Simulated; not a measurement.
**Ta2H2NO2 as a free-standing sheet: computed properties**

Ta$_{2}$H$_{2}$NO$_{2}$:
```yaml
crystal:
  lattice:
    - [2.92753, 0.00000, 0.00000]
    - [-1.46376, 2.53531, 0.00000]
    - [0.00000, 0.00000, 42.00000]
  atoms:
    - { symbol: H, position: [0.33333, 0.66667, 0.40800] }
    - { symbol: O, position: [0.33333, 0.66667, 0.43148] }
    - { symbol: Ta, position: [0.66667, 0.33333, 0.46602] }
    - { symbol: N, position: [0.00000, 0.00000, 0.50000] }
    - { symbol: Ta, position: [0.33333, 0.66667, 0.53398] }
    - { symbol: O, position: [0.66667, 0.33333, 0.56852] }
    - { symbol: H, position: [0.66667, 0.33333, 0.59200] }
```
The layer is periodic in x and y and isolated along z.

Method: plane-wave PAW PBE. Lattice and atoms are relaxed at this level; other levels are named.

Structure:

```json
{
 "In-plane lattice": "a = 2.928 Å",
 "distance_between_the_outermost_nuclei": "7.73 Å"
}
```

Electronic structure:

```json
{
  "electronic_character": "metallic",
  "work_function": "2.50 eV",
  "Gap with spin–orbit coupling": "none"
}
```

Phonons:

```json
{
 "highest_zone_centre_frequency": "3312 cm^-1",
 "Dynamical stability at Γ": "no clearly imaginary mode"
}
```

Space group P-3m1 (M2XT2 MXene (fcc sites)-type). The layer was typed in or built on a layer type; whether it exists free-standing was not checked. The cell was relaxed with PBE under the symmetry of its start. The workflow began spin-polarised and lost its moments. As this level gives no gap, phonon frequencies hold no LO–TO term and depend on the k-mesh and smearing (Fermi–Dirac, 0.1 eV here). Scalar-relativistic: spin–orbit coupling is off unless named, which matters more the heavier the elements.

Potentials: the later of the program's two PAW sets.
